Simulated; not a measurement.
# Structure relaxation, Al$_{2}$Au

The start is a generated cell, Al2Au placed in the AFLOW prototype A2B_oC12_63_2c_c (C49, as in ZrSi2). The structure is fully relaxed (lattice and positions, P = 0) with PBE (plane waves to 420 eV, PAW, scalar-relativistic). The first steps use a coarse 9×9×9 k-mesh.

Initial structure:
```yaml
crystal:
  lattice:
    - [1.85936, -7.33776, 0.00000]
    - [1.85936, 7.33776, 0.00000]
    - [0.00000, 0.00000, 3.65891]
  atoms:
    - { symbol: Al, position: [0.93900, 0.06100, 0.25000] }
    - { symbol: Al, position: [0.06100, 0.93900, 0.75000] }
    - { symbol: Al, position: [0.25000, 0.75000, 0.25000] }
    - { symbol: Al, position: [0.75000, 0.25000, 0.75000] }
    - { symbol: Au, position: [0.60400, 0.39600, 0.25000] }
    - { symbol: Au, position: [0.39600, 0.60400, 0.75000] }
```

Question: How large is the pressure on the unrelaxed cell, and of which sign?

Answer: +7.7 GPa (positive: the cell is compressed).

Question: Which atoms feel the largest initial force, and how large is it?

Answer: 1.13 eV/Å, on Al1, Al2 (atoms numbered as listed).

Question: By how much does the energy per atom fall from start to end?

Answer: 0.17 eV/atom.

Question: What band gap does the relaxed structure have at this level?

Answer: No gap (metallic).

Question: Write out the relaxed structure.

Answer: 
Space group Cmcm (No. 63); a = 3.988 Å, b = 12.249 Å, c = 4.124 Å, α = 90.00°, β = 90.00°, γ = 90.00°

```csv
atom,site,symmetry,x,y,z
Al,4c,m2m,0.0000,0.0771,0.2500
Al,4c,m2m,0.5000,0.2500,0.2500
Au,4c,m2m,0.0000,0.4019,0.2500
```
(The calculation used a cell of 6 atoms; values per cell refer to that cell.)

The space group stays Cmcm (No. 63) (the run could not lower it), with 6 atoms in the primitive cell. Final values are on a 12×12×11 k-mesh of the relaxed cell. No spin polarisation in the result.

The run could not lose the symmetry of its start, so the end can be a saddle point.

The relaxed structure here is a generated cell of Al2Au: the first start was made by placing the elements on the sites of a structure type, and the end was not matched to a known phase here, so it may be hypothetical.
